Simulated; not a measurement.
BAs:
```
BAs
1.0
    0.00000     2.38389     2.38389
    2.38389     0.00000     2.38389
    2.38389     2.38389     0.00000
B As
1 1
Cartesian
  3.57583   3.57583   3.57583
  0.00000   0.00000   0.00000
```

This is the PBEsol-relaxed structure.

**Question.** All from plane-wave PAW PBEsol, unless another level is named. Predict the Born charges (a third of the trace).

**Answer.** B -0.49, As +0.49 e.

**Question.** Predict the largest static χ(2) component.

**Answer.** 34 pm/V.

**Question.** Predict the electronic dielectric constant ε∞ (DFPT).

**Answer.** 9.87.

Space group F-43m (zinc blende). The PBEsol relaxation kept the symmetry of its start. Spin–orbit coupling is left out wherever it is not named.

Potentials: the earlier of the program's two PAW sets. The files were generated under PBE; for other functionals the program regenerates the frozen cores, and for LDA and PBEsol the local potential too.
